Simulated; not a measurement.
## Calculated with an electronic-structure code: Ba$_{2}$NaSnO$_{6}$, settings compared

input.yaml:

```yaml
crystal:
  lattice:
    - [0.0, 4.255768, 4.255768]
    - [4.255768, 0.0, 4.255768]
    - [4.255768, 4.255768, 0.0]
  atoms:
    - { symbol: Ba, position: [0.25, 0.25, 0.25] }
    - { symbol: Ba, position: [0.75, 0.75, 0.75] }
    - { symbol: O, position: [0.7744, 0.2256, 0.2256] }
    - { symbol: O, position: [0.2256, 0.7744, 0.2256] }
    - { symbol: O, position: [0.2256, 0.7744, 0.7744] }
    - { symbol: O, position: [0.7744, 0.2256, 0.7744] }
    - { symbol: O, position: [0.2256, 0.2256, 0.7744] }
    - { symbol: O, position: [0.7744, 0.7744, 0.2256] }
    - { symbol: Na, position: [0.5, 0.5, 0.5] }
    - { symbol: Sn, position: [0.0, 0.0, 0.0] }
  symmetry: { tolerance: 0.0003 }
kpoints:
  mp_grid: { grid: [4, 4, 4], shift: [0, 0, 0] }
magnetization:
  spin_polarized: false
scf:
  occupations: { method: fermi_dirac }
hamiltonian:
  pseudopotentials: { kind: paw }
  xc: pbe
basis:
  ecutwfc: 420
output:
  forces: true
  stress: true
  eigenvalues: true
  write_density: true
  write_potential: true
  elf: true
  volumetric_format: npy
```

The command:

```bash
dft run input.yaml --threads 1 --pin off --max-ram 2560MiB --backend cpu --events-out ev --progress --plain --runs-dir out
```

Origin of the cell: a known structure type with other elements, at an estimated volume, so it need not be a known compound.

The smearing width isn't typed, so it takes its default of 0.1 eV.

Output of this run (shortened):

```
Pseudopotentials: kind: paw
Pseudopotential: Ba, paw, valence charge 10, recommended cutoff 420 eV (normal), Ba.paw
Pseudopotential: O, paw, valence charge 6, recommended cutoff 420 eV (normal), O.paw
Pseudopotential: Na, paw, valence charge 9, recommended cutoff 420 eV (normal), Na.paw
Pseudopotential: Sn, paw, valence charge 14, recommended cutoff 420 eV (normal), Sn.paw
Functional definition: PBE
  exchange = pbe_x(kappa = kappa, mu = beta*pi^2/3)
  correlation = pbe_c(beta = beta)
Crystal: 10 atoms, lattice volume = 154.157 Å³
Basis set: ecut = 420 eV, 2975 PW (Γ), exchange–correlation on 90×90×90 points (8 copies of the dense FFT grid, shifted against one another)
Bands: 50, of which v1, the nominal top of the filled ones, is band 40 counted from 1 (39 counted from 0)
Symmetry: 48 space group operations
[… 10 lines left out …]
Initial density: superposition of atomic densities (neutral atoms: chi_scale 0, normalization atom), corrected by the library's trained network
Functional: x = pbe(κ = 0.804, μ = 0.219515), c = pbe(β = 0.066725)
SCF iter   1: F=—  HF=-22814.536915 eV  Δρ=2.89e-3  dr2=1.28e-2  defer=12
SCF iter   2: F=—  HF=-22814.535139 eV  Δρ=1.39e-3  dr2=6.04e-3  defer=13
SCF iter   3: F=—  HF=-22814.533734 eV  Δρ=4.72e-4  dr2=9.06e-4  defer=13
SCF iter   4: F=—  HF=-22814.533444 eV  Δρ=2.45e-4  dr2=1.41e-4  defer=13
SCF iter   5: F=—  HF=-22814.533399 eV  Δρ=6.99e-5  dr2=1.16e-5  defer=13
SCF iter   6: F=—  HF=-22814.533344 eV  Δρ=2.97e-5  dr2=1.93e-6  defer=13
SCF iter   7: F=—  HF=-22814.533343 eV  Δρ=1.02e-5  dr2=4.72e-7  defer=13
SCF iter   8: F=-22814.533343 eV  HF=-22814.533343 eV  Δρ=5.46e-6  dr2=5.25e-8
SCF 1 converged in 8 iterations: F = -22814.533343 eV  dr2 = 5.25e-8
SCF converged after 8 iterations
Free energy (F): -22814.533343 eV
Harris-Foulkes:  -22814.533343 eV  (|F-HF|=2.61e-8)
Internal energy: -22814.142271 eV  (E = F + TS)
E sigma→0 (E₀):  -22814.337807 eV
Entropy (-TS):   -0.391072 eV (-39.107 meV/atom)
Fermi energy:    7.006795 eV
--- Per-component energies (eV) ---
  E_band       = -321.292357
  E_kinetic    = 1700.896343
  E_local      = -5142.582869  (includes V_loc(G=0)·N_el)
  E_nonlocal   = 492.107595
  E_hartree    = 2154.280015
  E_xc         = -1200.300762
  E_vxc        = -982.873809  (∫ρ·V_xc dr)
  E_paw        = -15810.084982  (= ΣΔE_a)
  E_vpaw       = -697.412558  (= ΣTr[D̂ρ^β])
  E_aug_tail   = 0.014376  (compensation charges beyond the density's cutoff)
  E_ewald      = -5008.471987
  E_smearing   = -0.391072  (= −TS)
  Σ components = -22814.533343   (vs F -22814.533343, Δ=0.00e0)
--- Forces (eV/Å), atoms counted from 1 ---
  atom   1  Ba     0.000000    -0.000000     0.000000
  atom   2  Ba     0.000000    -0.000000     0.000000
  atom   3  O      3.147814    -0.000000    -0.000000
[… 2 lines left out …]
  atom   6  O      0.000000    -3.147814     0.000000
  atom   7  O      0.000000    -0.000000     3.147814
  atom   8  O      0.000000    -0.000000    -3.147814
  atom   9  Na     0.000000    -0.000000     0.000000
  atom  10  Sn    -0.000000     0.000000     0.000000
  max |Σ_I F_I| component: 1.33e-15 eV/Å
--- Stress (GPa, compression-positive) ---
       10.696363      -0.000000       0.000000
       -0.000000      10.696363       0.000000
        0.000000       0.000000      10.696363
  P = ⅓ Tr σ = 10.6964 GPa (106.964 kbar)
```

The same input was run again with these changes:

1. `scf.initial_density.chi_scale` default → 0.3; `hamiltonian.xc` pbe → lda
2. `hamiltonian.xc` pbe → revpbe; `scf.n_extra_bands` default → 32
3. `kpoints.mp_grid.grid` [4, 4, 4] → [1, 1, 1]; `hamiltonian.xc` pbe → revpbe
4. `crystal.atoms[0].symbol` Ba → BAx; `scf.max_iter` default → 75

```csv
run,end,SCF iterations,P (GPa),max force component (eV/Å),moment (μB),ΔE(σ→0) (meV/atom)
base,converged,8,10.70,3.148,–,0
1,converged,13,2.60,2.658,–,–
2,converged,8,13.29,3.223,–,–
3,converged,8,23.92,2.361,–,–
4,input refused,0,–,–,–,–
```

Energies are compared only where functional, datasets, charge and starting cell are the same.

Not properties of the system: run 3 (too coarse or loose: `kpoints.mp_grid.grid` = [1, 1, 1]).

Caveats of the base run: no moments, though an odd count or open d shells may carry them; the k mesh is coarse if the cell is a metal.

Run 2: forces of this functional can be a tenth off on datasets made under PBE.
Run 3: forces of this functional can be a tenth off on datasets made under PBE.

The base run took 5.6 s on 1 thread of Intel(R) Xeon(R) Platinum 8375C CPU @ 2.90GHz (Ice Lake) (shared host), peak memory 0.5 GiB, from the program's own first density.
